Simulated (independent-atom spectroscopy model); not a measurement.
**X-ray fluorescence of PrScO₃**

Material: PrScO₃, density 5.894 g/cm³ (from a DFT-relaxed cell). Simulated primary fluorescence of a thick homogeneous sample (Sherman equation, xraylib cascade cross sections); no secondary enhancement or detector response. Only a fixed set of main lines is modelled (Kα, Kβ; from Sc Lℓ, Lη, Lα, Lβ1-4,6,15, Lγ1-3; from Gd Mα and Mβ, which are rough), and Siegbahn partners within 80 eV are merged at their weighted mean. Lines under 1 keV or 0.3 % are left out.

Conditions: 8.048 keV photons, incidence 45°, take-off 45° from the surface.

```tsv
energy (keV)	assignment	relative intensity	depth (μm)
4.089	Sc Kα1,2	47.0	2.0
4.453	Pr Lℓ	4.2	2.2
4.460	Sc Kβ1,3	6.8	2.2
4.929	Pr Lη	1.5	2.0
5.031	Pr Lα1,2	100.0	2.1
5.489	Pr Lβ1	61.1	2.3
5.497	Pr Lβ4	6.8	2.3
5.593	Pr Lβ3	10.6	2.4
5.660	Pr Lβ6	1.0	2.4
5.851	Pr Lβ2,15	19.7	2.5
6.327	Pr Lγ1	8.6	2.0
6.610	Pr Lγ2,3	3.1	1.8
```

The depth is the 1/e sampling depth of each line in this geometry.

Task: How do the shares of the listed intensity compare with the atomic fractions?

Result: Pr: 80.1 % of the intensity, 20.0 % of the atoms; Sc: 19.9 % of the intensity, 20.0 % of the atoms. Excitation, fluorescence yield and absorption in the matrix differ from line to line. No peak is listed for O (not excited, outside the range or under the cut).
